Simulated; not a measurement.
RbAu: excitons and shallow donors from band masses and screening

All numbers below come from DFT PBE, scalar-relativistic, plane waves, PAW.

Settings: cutoff 420 eV, Γ-centred mesh 10×10×10 on the computed 2-atom cell, Gaussian smearing of 0.01 eV; no spin polarisation.

Relaxed cell: Pm-3m, a = 4.195 Å, b = 4.195 Å, c = 4.195 Å, α = 90.00°, β = 90.00°, γ = 90.00°, 2 atoms in the primitive cell.

The calculation gives a Kohn–Sham gap of 0.41 eV, an electron mass of 0.264 mₑ and a hole mass of 0.206 mₑ (harmonic means over x, y, z and over the bands degenerate at each edge), and ε∞ = 6.58 (independent particles, mean of the diagonal). 

Task: Estimate the binding energy and radius of a Wannier–Mott exciton and of a shallow donor, and say whether the hydrogenic model can hold.

Result: The reduced mass is μ = mₙmₕ/(mₙ + mₕ) = 0.116 mₑ, with mₙ and mₕ the band masses. With E_b = 13.606 eV × μ/ε² and a = 0.529 Å × ε/μ (μ in mₑ) the exciton has E_b = 36 meV and a = 30 Å. For a donor μ is the electron mass: 83 meV and 13.2 Å. The exciton's radius is 7 times the shortest lattice vector (4.20 Å), so the continuum picture is reasonable. In a polar crystal the ions screen too, so a state bound more weakly than an optical phonon feels the larger static constant, which lowers the energy and widens the orbit. The other way, the small Kohn–Sham gap and the missing local fields make ε∞ too large and the masses tend to be too light, which underbinds. The edges lie at different points of the zone, so the exciton is indirect.

Spin-orbit coupling is left out, which matters for the bands of heavy elements.

Timing: 3 of the runs behind this (inputs of 2 atoms) took 4.9 to 65 s of wall time each, on one thread (processor not recorded). For example: PBE single point, 21 s. Launch command: `dft run input.yaml --threads 1 --pin off --max-ram 2560MiB --backend cpu --events-out ev --progress --plain --runs-dir out`. The program was a development build.
